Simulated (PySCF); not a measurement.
**C3H7N (SMILES C/C=N\C): properties at several levels of theory**

**Molecular properties.** Dipole moment: 2.00 D (M06-2X/def2-TZVP, PySCF) [1]. Dipole moment: 1.87 D (PBE/def2-TZVP, PySCF) [1]. Highest occupied level: -8.36 eV (M06-2X/def2-TZVP, PySCF) [1]. Highest occupied level: -5.46 eV (PBE/def2-TZVP, PySCF) [1]. Mean static polarisability: 45.7 bohr³ (M06-2X/def2-TZVP, PySCF) [1]. Mean static polarisability: 47.9 bohr³ (PBE/def2-TZVP, PySCF) [1]. Orbital gap: 9.53 eV (M06-2X/def2-TZVP, PySCF) [1]. Orbital gap: 4.47 eV (PBE/def2-TZVP, PySCF) [1].

[1] gas phase, geometry r2SCAN-D4/def2-SVP.

Levels differ between rows, so values are not all on one footing.
